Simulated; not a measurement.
LaInO$_{3}$:
```cif
data_In4La4O12
_chemical_formula_sum 'La4 In4 O12'
_space_group_name_H-M_alt 'Pnma'
_space_group_IT_number 62
_space_group_name_Hall '-P 2ac 2n'
_cell_length_a 5.94971
_cell_length_b 8.25075
_cell_length_c 5.73493
_cell_angle_alpha 90.000
_cell_angle_beta 90.000
_cell_angle_gamma 90.000
loop_
_atom_site_label
_atom_site_type_symbol
_atom_site_symmetry_multiplicity
_atom_site_Wyckoff_symbol
_atom_site_fract_x
_atom_site_fract_y
_atom_site_fract_z
_atom_site_occupancy
La1 La 4 c 0.44665 0.25000 0.48454 1
In1 In 4 b 0.00000 0.00000 0.50000 1
O1 O 4 c 0.04474 0.25000 0.61292 1
O2 O 8 d 0.19829 0.05974 0.19604 1
```

Relaxed at zero pressure with the unnamed program at the r²SCAN level (PAW).

Q: The volume is raised by 6 % and shape and atoms relax at that volume. What pressure results, and how do the axes share the change?

A: -8.0 GPa; a 1.6 %, b 2.6 %, c 1.6 %; the energy rises by 22 meV/atom.

Q: The gap sampled on the k-mesh is 3.50 eV before. And after?

A: 3.08 eV.

Q: Give the new structure.

A: 
Space group Pnma (No. 62); a = 6.0471 Å, b = 8.4662 Å, c = 5.8290 Å, α = 90.00°, β = 90.00°, γ = 90.00°

```
atom  site  symmetry       x       y       z
----  ----  --------  ------  ------  ------
La      4c       .m.  0.4473  0.2500  0.4828
In      4b        -1  0.0000  0.0000  0.5000
O       4c       .m.  0.0485  0.2500  0.6158
O       8d         1  0.1998  0.0626  0.1992
```

The phase is kept; no other phase was compared at this pressure.

The first step of the workflow began from a Materials Project structure, measured or hypothetical; the Crystallography Open Database files this formula in space group No. 62, but the cells were not matched. Whether it is the stable phase at ambient conditions was not checked. The cell was relaxed with r²SCAN under the symmetry of its start; its stability against distortions is not shown here. Spin–orbit coupling is left out wherever it is not named.

Potentials: the later of the program's two PAW sets.
